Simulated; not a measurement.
# Cu₂Mo: relaxation step by step

The guess for Cu₂Mo was made by a generator: species swapped into a database cell of CrSb2 (I4/mcm, No. 140), with Mo on the Cr sites and Cu on the Sb sites. Lengths were set from tabulated atomic sizes, so they are only a guess.

```cif
data_structure
_symmetry_space_group_name_H-M 'P 1'
_symmetry_Int_Tables_number 1
_cell_length_a 4.6062
_cell_length_b 4.6062
_cell_length_c 4.6062
_cell_angle_alpha 106.316
_cell_angle_beta 106.316
_cell_angle_gamma 115.984
_cell_volume 74.50
loop_
_atom_site_label
_atom_site_type_symbol
_atom_site_fract_x
_atom_site_fract_y
_atom_site_fract_z
_atom_site_occupancy
Cu1 Cu 0.15927 0.65927 0.81855 1
Cu2 Cu 0.65927 0.84073 0.50000 1
Cu3 Cu 0.34073 0.15927 0.50000 1
Cu4 Cu 0.84073 0.34073 0.18145 1
Mo1 Mo 0.25000 0.25000 0.00000 1
Mo2 Mo 0.75000 0.75000 0.00000 1
```

Method: DFT PBE, scalar-relativistic, plane waves, PAW. Cutoff 420 eV, Gaussian smearing, Γ-centred meshes. Cell and atoms relax first on a coarse mesh and then on a finer one. In between, the cell is made exact in the group found at 0.06 Å. In metals the finer mesh still leaves noise of several meV/atom or more. The steps can't lower the symmetry of their start.

Steps on the 6×6×6 mesh (6 atoms, 8 steps). The free energy counts from the last step; the plane-wave basis is renewed at times, which shifts energy and pressure.

```
step  ΔF (meV/atom)  V (Å³/atom)  P (GPa)  largest force component (eV/Å)
   1          458.4        12.42    44.99                           1.457
   2          116.2        13.94    12.99                           0.720
   3           18.0        14.64     2.05                           0.221
   4            6.2        14.75    -0.09                           0.041
   5            6.1        14.76    -0.09                           0.005
   6            0.5        14.76     0.76                           0.009
   7            0.0        14.81     0.27                           0.000
   8            0.0        14.81     0.26                           0.000
```

The relaxed structure, after a last relaxation on the converged mesh:

```
CELL_PARAMETERS angstrom
-3.07488 3.07488 2.35705
3.07488 -3.07488 2.35705
3.07488 3.07488 -2.35705
ATOMIC_POSITIONS crystal
Cu 0.13840 0.63840 0.77679
Cu 0.63840 0.86160 0.50000
Cu 0.36160 0.13840 0.50000
Cu 0.86160 0.36160 0.22321
Mo 0.25000 0.25000 0.00000
Mo 0.75000 0.75000 0.00000
```

The symmetry stays I4/mcm (No. 140). The volume per atom grows by 19.7 %, from 12.4 to 14.9 Å³. The shortest distance goes from 2.41 Å (Cu–Mo) to 2.36 Å (Mo–Mo). The ratio c/a of the conventional cell changes by a factor of 0.87. The energy falls by about 0.47 eV/atom (the start's value is from the coarse mesh). Around Cu lie 1 Cu at 2.41 Å and 4 Mo at 2.66 Å; Mo is surrounded by 2 Mo at 2.36 Å and 8 Cu at 2.66 Å.

```json
{
  "Volume per atom": "14.86 Å³",
  "Density": "8.31 g/cm³",
  "Formation energy": "+0.68 eV/atom",
  "Gap on the 10×10×10 mesh of the 6-atom cell": "0 eV (a metal)"
}
```

Formation energies are uncorrected and refer to the elements' standard structures at the same level.

The last run used Gaussian smearing of 0.10 eV. Symmetry constrained the relaxation, so the result can be a saddle point. In all, the 3 runs took 4.7 min on 1 thread of AMD EPYC 7R43 64-Core Processor (Zen 3), with other jobs on the host.
